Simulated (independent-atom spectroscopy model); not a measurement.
Calculated: angle-resolved photoelectron peak ratio of a uniform film on a substrate, with effective attenuation lengths from TPP-2M inelastic mean free paths (nominal band gaps) corrected for elastic scattering by the single-scattering albedo, Dirac-Hartree-Slater cross sections, magic-angle geometry in the dipole approximation. Angles are from the surface normal. Film Sn (6.71 g/cm³) on SiO₂ (2.2 g/cm³), photon energy 1253.6 eV, peaks Sn 3d5/2 (film) and O 1s (substrate).

Attenuation lengths: 1.48 nm for the film peak in the film, 1.41 nm for the substrate peak in the film and 2.05 nm in the substrate.

Task: The model is R = R∞·[1 − exp(−d/(L_f cos θ))]/exp(−d/(L_s cos θ)), with L_f and L_s the lengths of the film and substrate peaks in the film, and R∞ = 2.819 the ratio of the two bulk signals. How thick is the film?

```tsv
emission angle (°)	film/substrate ratio
0	1.81
10	1.85
20	1.96
30	2.19
40	2.58
45	2.89
50	3.32
55	3.93
```

Result: d = 0.72 nm. At normal emission 1 − exp(−d/L_f) = 0.385 and exp(−d/L_s) = 0.600, which gives R ≈ 1.81.
